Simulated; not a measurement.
# Property card for La2SeO2

La2SeO2:
```cif
data_La2O2Se
_chemical_formula_sum 'La2 O2 Se1'
_space_group_name_H-M_alt 'P 1'
_space_group_IT_number 1
_cell_length_a 4.10078
_cell_length_b 4.10078
_cell_length_c 7.18617
_cell_angle_alpha 90.000
_cell_angle_beta 90.000
_cell_angle_gamma 120.000
loop_
_space_group_symop_operation_xyz
  'x, y, z'
loop_
_atom_site_label
_atom_site_type_symbol
_atom_site_fract_x
_atom_site_fract_y
_atom_site_fract_z
_atom_site_occupancy
La1 La 0.33333 0.66667 0.28846 1
La2 La 0.66667 0.33333 0.71154 1
O1 O 0.33333 0.66667 0.62393 1
O2 O 0.66667 0.33333 0.37607 1
Se1 Se 0.00000 0.00000 0.00000 1
```

Space group P-3m1 (No. 164); conventional cell a = 4.1008 Å, b = 4.1008 Å, c = 7.1862 Å, α = 90.00°, β = 90.00°, γ = 120.00°.

Method: plane-wave PAW PBE. The cell and atoms are relaxed at this level. Other levels are named where they apply.

### Cell and energy

- Volume per atom: 20.93 Å³
- Density: 6.17 g/cm³
- Formation energy from the elements (no fitted shifts): -3.08 eV/atom

### Electronic structure

- Band gap = 2.41 eV (indirect)
- Valence-band maximum = at A
- Conduction-band minimum = at Γ
- Smallest direct gap on the standard path = 2.52 eV
- Electron effective mass = 0.90, 0.90, 0.97 mₑ (principal values)

### Mechanics

Bulk modulus (Birch–Murnaghan fit): 90.0 GPa
Pressure derivative B′: 4.9

The workflow started from an entry of the Crystallography Open Database (COD). Its standing as an ambient phase is unchecked. The PBE relaxation kept the symmetry of its start; whether a distortion lowers the energy is not shown. The references are the lowest solids computed at this level, not always the standard phases (solids in place of the gases). Scalar-relativistic: spin–orbit coupling is off unless named, which matters more the heavier the elements.

Potentials: the later of the program's two PAW sets.
